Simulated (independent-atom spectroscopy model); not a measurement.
**X-ray fluorescence of CaHI**

Material: CaHI, density 3.765 g/cm³ (from a cell in the Crystallography Open Database). Simulated primary fluorescence of a thick homogeneous sample (Sherman equation, xraylib cascade cross sections); no secondary enhancement or detector response. Only a fixed set of main lines is modelled (Kα, Kβ; from Sc Lℓ, Lη, Lα, Lβ1-4,6,15, Lγ1-3; from Gd Mα and Mβ, which are rough), and Siegbahn partners within 80 eV are merged at their weighted mean. Lines under 1 keV or 0.3 % are left out.

Conditions: 12 keV photons, incidence 30°, take-off 60° from the surface.

```tsv
energy (keV)	assignment	relative intensity	depth (μm)
3.485	I Lℓ	3.1	4.0
3.690	Ca Kα1,2	72.0	4.4
3.780	I Lη	1.5	4.6
3.936	I Lα1,2	100.0	4.9
4.013	Ca Kβ1,3	10.5	5.1
4.221	I Lβ1	43.2	3.8
4.292	I Lβ3,4	23.2	3.9
4.371	I Lβ6	0.66	4.0
4.508	I Lβ2,15	12.1	4.2
4.803	I Lγ1	4.6	2.8
5.065	I Lγ2,3	3.3	2.5
```

The depth is the 1/e sampling depth of each line in this geometry.

Task: How do the shares of the listed intensity compare with the atomic fractions?

Result: I: 69.9 % of the intensity, 33.3 % of the atoms; Ca: 30.1 % of the intensity, 33.3 % of the atoms. Excitation, fluorescence yield and absorption in the matrix differ from line to line. No peak is listed for H (not excited, outside the range or under the cut).
